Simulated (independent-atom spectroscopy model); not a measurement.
## X-ray reflectivity of V / MgO

Model calculation of the specular X-ray reflectivity by Parratt recursion with Névot-Croce roughness and Henke factors; no beam divergence or background; θ is the grazing angle of incidence, not 2θ. Photon energy 8047.8 eV; layers from the top.

```tsv
layer	density (g/cm³)	thickness (nm)	roughness of its top (nm)
V	5.43	1.73	0.58
MgO	3.58	substrate	0.58
```

(θ (°), log₁₀ R): (0.100, -0.02), (0.150, -0.03), (0.200, -0.04), (0.250, -0.07), (0.300, -0.77), (0.350, -1.26), (0.400, -1.58), (0.450, -1.82), (0.500, -2.02), (0.550, -2.19), (0.600, -2.34), (0.650, -2.48), (0.700, -2.61), (0.750, -2.73), (0.800, -2.84), (0.850, -2.95), (0.900, -3.06), (0.950, -3.16), (1.000, -3.26), (1.050, -3.36), (1.100, -3.46), (1.150, -3.56), (1.200, -3.66), (1.250, -3.76), (1.300, -3.87), (1.350, -3.97), (1.400, -4.08), (1.450, -4.18), (1.500, -4.29), (1.550, -4.40), (1.600, -4.51), (1.650, -4.62), (1.700, -4.74), (1.750, -4.86), (1.800, -4.98), (1.850, -5.10), (1.900, -5.22), (1.950, -5.35), (2.000, -5.48), (2.050, -5.61), (2.100, -5.75), (2.150, -5.88), (2.200, -6.02), (2.250, -6.16), (2.300, -6.30), (2.350, -6.44), (2.400, -6.58), (2.450, -6.71), (2.500, -6.84), (2.550, -6.97)

The reflectivity stays below one half from 0.3° on. Away from its ends the grid shows no minima deeper than 0.02 in log₁₀ R, and log₁₀ R is -7.0 at 2.55°.
